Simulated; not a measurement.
Input:

Input:
```yaml
crystal:
  lattice:
    - [0.0, 2.7541672116, 2.7541672116]
    - [2.7541672116, 0.0, 2.7541672116]
    - [2.7541672116, 2.7541672116, 0.0]
  atoms:
    - { symbol: Mg, position: [0.0, 0.0, 0.0] }
    - { symbol: Se, position: [0.5, 0.5, 0.5] }
kpoints:
  mp_grid: { grid: [9, 9, 9] }
  band_path:
    path:
      - [[0.0, 0.0, 0.0], [0.5, 0.0, 0.5], [0.625, 0.25, 0.625]]  # Γ-X-U
      - [[0.375, 0.375, 0.75], [0.0, 0.0, 0.0], [0.5, 0.5, 0.5], [0.5, 0.25, 0.75], [0.5, 0.0, 0.5]]  # K-Γ-L-W-X
      - [VBM, CBM]
    npoints: 18
basis: { xc_grid: 2 }
hamiltonian:
  xc: pbe
  pseudopotentials: { kind: paw }
scf:
  n_extra_bands: 8
  convergence: { dr2_threshold: 0.0000000001 }
  occupations: { method: fixed }
checkpoint: { write: static.run }
output:
  forces: true
  stress: true
  eigenvalues: true
  cutoff_correction: 700 eV
  dos:
    e_range: [-15.0, 12.0]
    de: 0.05
    nscf_kmesh: { grid: [13, 13, 13] }
    projected: { site_lists: { cell: [Mg, Se] } }
```

Output (shortened):

```
Pseudopotential: Mg, paw, valence charge 10
Pseudopotential: Se, paw, valence charge 16
Functional definition: PBE
Crystal: 2 atoms, lattice volume = 41.783 Å³
Basis set: ecut = 420 eV, 869 PW (Γ), exchange–correlation on 54×54×54 points (8 copies of the dense FFT grid, shifted against one another)
Bands: 21, of which v1, the nominal top of the filled ones, is band 13 counted from 1 (12 counted from 0)
Symmetry: 48 space group operations
Space group: Fm-3m (ITA 225), of the structure as read, at distance tolerance 3.5e-5 Å
k-points: 35 of 729
SCF iter   1: F=—  HF=-7395.364284 eV  |F-HF|=—  |Δ(HF+E_count)|=         —  Δρ=7.51e-4  dr2=3.10e-4  ethr=1.77e-3  ⟨swp⟩=4.8  Hψ=2954  notcnv=0  defer=191
preconditioner: auto → none
SCF iter   2: F=—  HF=-7395.363686 eV  |F-HF|=—  |Δ(HF+E_count)|=   5.98e-4  Δρ=5.03e-4  dr2=1.65e-4  ethr=1.19e-6  ⟨swp⟩=2.4  Hψ=1395  notcnv=0  defer=205
SCF iter   3: F=—  HF=-7395.363746 eV  |F-HF|=—  |Δ(HF+E_count)|=   5.95e-5  Δρ=5.06e-4  dr2=1.62e-4  ethr=6.33e-7  ⟨swp⟩=2.0  Hψ=1138  notcnv=0  defer=205
SCF iter   4: F=—  HF=-7395.363668 eV  |F-HF|=—  |Δ(HF+E_count)|=   7.75e-5  Δρ=1.14e-4  dr2=5.93e-6  ethr=6.24e-7  ⟨swp⟩=2.8  Hψ=1044  notcnv=0  defer=197
SCF iter   5: F=—  HF=-7395.363679 eV  |F-HF|=—  |Δ(HF+E_count)|=   1.09e-5  Δρ=2.14e-5  dr2=2.74e-7  ethr=2.28e-8  ⟨swp⟩=2.0  Hψ=795  notcnv=0  defer=92
SCF iter   6: F=—  HF=-7395.363679 eV  |F-HF|=—  |Δ(HF+E_count)|=   4.97e-7  Δρ=4.05e-6  dr2=1.16e-8  ethr=1.05e-9  ⟨swp⟩=2.0  Hψ=788  notcnv=0  defer=92
SCF iter   7: F=-7395.363679 eV  HF=-7395.363679 eV  |F-HF|=5.37e-11  |Δ(HF+E_count)|=   2.13e-9  Δρ=3.24e-7  dr2=6.54e-11  ethr=1.00e-12  ⟨swp⟩=7.7  Hψ=3870  notcnv=0
SCF 1 converged in 7 iterations: F = -7395.363679 eV  dr2 = 6.54e-11
NSCF: frozen V_eff on 16 k-points
NSCF: frozen V_eff on 16 k-points
NSCF: frozen V_eff on 16 k-points
NSCF: frozen V_eff on 12 k-points
NSCF: frozen V_eff on 5 k-points
NSCF: frozen V_eff on 11 k-points
NSCF: frozen V_eff on 9 k-points
NSCF: frozen V_eff on 5 k-points
NSCF: frozen V_eff on 9 k-points
NSCF: frozen V_eff on 6 k-points
NSCF: frozen V_eff on 4 k-points
NSCF: frozen V_eff on 2 k-points
NSCF: frozen V_eff on 5 k-points
NSCF: frozen V_eff on 2 k-points
NSCF: frozen V_eff on 6 k-points
NSCF: frozen V_eff on 4 k-points
NSCF: frozen V_eff on 2 k-points
NSCF: frozen V_eff on 129 k-points
NSCF: frozen V_eff on 84 k-points
SCF converged after 7 iterations
Free energy (F): -7395.363679 eV
Harris-Foulkes:  -7395.363679 eV  (|F-HF|=5.37e-11)
Internal energy: -7395.363679 eV  (E = F + TS)
E sigma→0 (E₀):  -7395.363679 eV
Estimated correction to a cutoff of 700 eV: -0.000606 eV
Fermi energy:    7.364607 eV
--- Per-component energies (eV) ---
  E_band       = -710.378802
  E_kinetic    = 196.317930
  E_local      = -3866.917033  (includes V_loc(G=0)·N_el)
  E_nonlocal   = -501.425395
  E_hartree    = 1703.991320
  E_xc         = -134.479018
  E_vxc        = -137.319537  (∫ρ·V_xc dr)
  E_paw        = -2203.626864  (= ΣΔE_a)
  E_vpaw       = 190.983457  (= ΣTr[D̂ρ^β])
  E_aug_tail   = -0.000582  (compensation charges beyond the density's cutoff)
  E_ewald      = -2589.224037
  E_smearing   =  0.000000  (= −TS)
  E_closure    =  0.000000  (closes the sum)
  Σ components = -7395.363679   (vs F -7395.363679, Δ=0.00e0)
  [band-id]    e_kinetic+e_local+e_nonlocal+2·e_hartree+e_vxc+e_vpaw+e_augmentation_tail = -710.378520   (vs E_band -710.378802, Δ=2.82e-4)
--- Forces (eV/Å), atoms counted from 1 ---
  atom   1  Mg     0.00000000     0.00000000     0.00000000
  atom   2  Se     0.00000000     0.00000000     0.00000000
  max |Σ_I F_I| component: 0.0 eV/Å
--- Stress (GPa, compression-positive) ---
       -0.002208       0.000000       0.000000
        0.000000      -0.002208       0.000000
        0.000000       0.000000      -0.002208
  P = ⅓ Tr σ = -0.0022 GPa (-0.022 kbar)
--- Band table (eV; the first three rows and the last of 35) ---
  k-point 0: bands = ["-68.0301", "-38.8055", "-38.8055", "-38.7998", "-38.7998", "-38.7998", "-34.7826", "-34.7826", "-34.7826", "-5.4108", "7.3646", "7.3646", "7.3646", "9.7660", "14.7977", "14.7977", "14.7977", "17.2982", "17.2982", "18.3026", "18.4226"]
  k-point 1: bands = ["-68.0301", "-38.8055", "-38.8055", "-38.7997", "-38.7997", "-38.7997", "-34.7829", "-34.7826", "-34.7826", "-5.3107", "6.3619", "7.2888", "7.2888", "10.6035", "14.4912", "14.9867", "14.9867", "16.3650", "16.3650", "18.0568", "19.4551"]
  k-point 2: bands = ["-68.0300", "-38.8055", "-38.8055", "-38.7997", "-38.7996", "-38.7996", "-34.7838", "-34.7826", "-34.7826", "-5.0360", "4.8044", "7.1129", "7.1129", "11.3490", "14.6056", "14.6056", "14.7372", "16.5972", "16.5972", "17.3759", "21.9789"]
  k-point 34: bands = ["-68.0299", "-38.8055", "-38.8054", "-38.7996", "-38.7995", "-38.7992", "-34.7846", "-34.7843", "-34.7834", "-4.0606", "3.8621", "4.4331", "5.1829", "11.7026", "14.0854", "14.3301", "15.8940", "19.7462", "19.7483", "22.5242", "23.5805"]
```

Cost: very roughly 9 core-seconds on shared cores.

The cell was relaxed with PBE under the symmetry of its start. Scalar-relativistic: spin–orbit coupling is off unless named, which matters more the heavier the elements.

Potentials: the later of the program's two PAW sets.

The program is a plane-wave DFT code.
